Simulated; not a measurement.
RbCaH3 (cubic perovskite, Pm-3m) under volume change, HSE06 (plane waves, PAW), scaled uniformly.

```tsv
V (Å³/atom)	E − E(relaxed) (meV/atom)	P (GPa)
16.879	?	?
17.436	5.8	1.75
17.992	1.4	0.81
18.549	0.0	0.00
19.105	?	?
19.662	4.8	-1.31
20.218	10.3	-1.84
```

Task: What belongs in the gaps?

Result: 
- 16.879, E − E(relaxed) (meV/atom): 13.7
- 16.879, P (GPa): 2.83
- 19.105, E − E(relaxed) (meV/atom): 1.2
- 19.105, P (GPa): -0.70

Task: What does a third-order Birch–Murnaghan fit give for V₀, B₀ and B′?

Result: V₀ = 18.55 Å³/atom, B₀ = 25.1 GPa, B′ = 3.7.

The first step of the workflow began from a Materials Project structure, measured or hypothetical; the Crystallography Open Database files this formula in space group No. 221, but the cells were not matched. Whether it is the stable phase at ambient conditions was not checked. Symmetry was held in the HSE06 relaxation; its stability against distortions is not shown here. Spin–orbit coupling is left out wherever it is not named.

Potentials: the later of the program's two PAW sets.
